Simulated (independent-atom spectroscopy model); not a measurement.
Calculated: angle-resolved photoelectron peak ratio of a uniform film on a substrate, with effective attenuation lengths from TPP-2M inelastic mean free paths (nominal band gaps) corrected for elastic scattering by the single-scattering albedo, Dirac-Hartree-Slater cross sections, magic-angle geometry in the dipole approximation. Angles are from the surface normal. Film Nb₂O₅ (4.32 g/cm³) on Si (2.33 g/cm³), photon energy 9251.7 eV, peaks Nb 2p3/2 (film) and Si 1s (substrate).

Attenuation lengths: 9.37 nm for the film peak in the film, 10.0 nm for the substrate peak in the film and 12.1 nm in the substrate.

Question: The model is R = R∞·[1 − exp(−d/(L_f cos θ))]/exp(−d/(L_s cos θ)), with L_f and L_s the lengths of the film and substrate peaks in the film, and R∞ = 0.8194 the ratio of the two bulk signals. How thick is the film?

```
emission angle (°)  film/substrate ratio
                 0                 0.280
                10                 0.285
                20                 0.301
                30                 0.330
                40                 0.382
                45                 0.420
                50                 0.471
                55                 0.542
```

Answer: d = 2.8 nm. At normal emission 1 − exp(−d/L_f) = 0.258 and exp(−d/L_s) = 0.756, which gives R ≈ 0.280.
